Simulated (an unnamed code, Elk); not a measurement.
## Core holes on Pt in Sn$_{2}$Pt

```xyz
3
Lattice="0.0000 3.2125 3.2125 3.2125 0.0000 3.2125 3.2125 3.2125 0.0000" Properties=species:S:1:pos:R:3 pbc="T T T"
Sn    1.6062    1.6062    1.6062
Sn    4.8187    4.8187    4.8187
Pt    0.0000    0.0000    0.0000
```

The cell is entry 9009035 of the Crystallography Open Database, unrelaxed; the entry departs somewhat from later or room-temperature determinations.

Computed with Elk 11.2.3 (with local patches); functional PBEsol, scalar-relativistic. Settings: a Γ-centred 7×7×7 k mesh, Fermi–Dirac smearing of 0.082 eV, R·Kmax = 7, lmax = 8, sphere radii Sn 2.40, Pt 2.58 bohr, no spin polarisation. Methods: all-electron APW+lo with Dirac cores.

Spin–orbit coupling is left out of the bands (the Dirac cores keep it), which matters for the heavy atoms. Elk's basis wasn't converged run by run.

Part or all of an electron is taken from a core state of atom 3 (Pt) and put into the lowest empty bands, so the cell stays neutral. The hole repeats at 4.5 Å and is shared by both spins, which makes its energy higher than that of a spin-polarised hole, most of all for deep s shells.

```csv
hole,ground-state level below the Fermi level (eV),ΔE per electron (eV),level below the new Fermi level (eV),valence charge drawn into the sphere (e)
0.50 in 2p3/2,11440.88,11496.51,11553.60,?
1.00 in 2p3/2,11440.88,11552.96,11666.99,?
```

Problem. Give the missing entry: row "0.50 in 2p3/2", column "valence charge drawn into the sphere (e)".

Solution. 0.510.

Problem. Fill in "valence charge drawn into the sphere (e)" for the row "1.00 in 2p3/2".

Solution. 0.989.

Problem. Which two entries should agree by Slater's transition-state argument, and do they?

Solution. The level at half a hole and the energy of the whole hole: 11553.60 against 11552.96 eV, a difference of 0.64 eV. The whole hole costs 112.1 eV more than the depth of the ground-state level.

Problem. What does the unnamed code give on PAW files with a hole dataset, in the same cell and mesh (cutoff 420 eV, files made under PBE, valence without spin)?

Solution. 2p 12129.77 eV. For p, d and f shells these are weighted means of the spin–orbit lines, which lie above the line of higher j. The two programs treat the hole's spin and the core's relativity in different ways, so their absolute values needn't agree.

Problem. Replace the atom by Au (the equivalent core). How alike is the screening?

Solution. The sphere gains 0.998 e over the ground state, against 0.989 e of valence charge with the whole hole.

The d density of states in the atom's sphere (states/eV, from each run's Fermi level), which dipole absorption from the hole's shell reaches:

```json
{"E (eV)": "-1.0", "ground state": "0.209", "whole hole": "0.142", "Z+1": "0.145"}
{"E (eV)": "-0.5", "ground state": "0.188", "whole hole": "0.165", "Z+1": "0.170"}
{"E (eV)": "0.0", "ground state": "0.281", "whole hole": "0.258", "Z+1": "0.266"}
{"E (eV)": "0.5", "ground state": "0.390", "whole hole": "0.158", "Z+1": "0.165"}
{"E (eV)": "1.0", "ground state": "0.286", "whole hole": "0.025", "Z+1": "0.028"}
{"E (eV)": "1.5", "ground state": "0.066", "whole hole": "0.077", "Z+1": "0.085"}
{"E (eV)": "2.0", "ground state": "0.138", "whole hole": "0.214", "Z+1": "0.220"}
{"E (eV)": "2.5", "ground state": "0.292", "whole hole": "0.216", "Z+1": "0.217"}
{"E (eV)": "3.0", "ground state": "0.334", "whole hole": "0.126", "Z+1": "0.130"}
{"E (eV)": "3.5", "ground state": "0.246", "whole hole": "0.131", "Z+1": "0.135"}
{"E (eV)": "4.0", "ground state": "0.235", "whole hole": "0.119", "Z+1": "0.116"}
{"E (eV)": "4.5", "ground state": "0.173", "whole hole": "0.083", "Z+1": "0.084"}
{"E (eV)": "5.0", "ground state": "0.111", "whole hole": "0.071", "Z+1": "0.073"}
{"E (eV)": "5.5", "ground state": "0.101", "whole hole": "0.074", "Z+1": "0.075"}
{"E (eV)": "6.0", "ground state": "0.094", "whole hole": "0.054", "Z+1": "0.055"}
{"E (eV)": "6.5", "ground state": "0.055", "whole hole": "0.048", "Z+1": "0.049"}
{"E (eV)": "7.0", "ground state": "0.071", "whole hole": "0.067", "Z+1": "0.068"}
{"E (eV)": "7.5", "ground state": "0.084", "whole hole": "0.054", "Z+1": "0.055"}
{"E (eV)": "8.0", "ground state": "0.060", "whole hole": "0.046", "Z+1": "0.046"}
{"E (eV)": "8.5", "ground state": "0.055", "whole hole": "0.046", "Z+1": "0.046"}
{"E (eV)": "9.0", "ground state": "0.061", "whole hole": "0.059", "Z+1": "0.059"}
{"E (eV)": "9.5", "ground state": "0.074", "whole hole": "0.061", "Z+1": "0.062"}
```

Wall time of the runs with 3 atoms in the input: unnamed code, 5.4 s. They ran on one thread of Arm Neoverse V2. The hosts were shared with other jobs. The unnamed code was a development build.
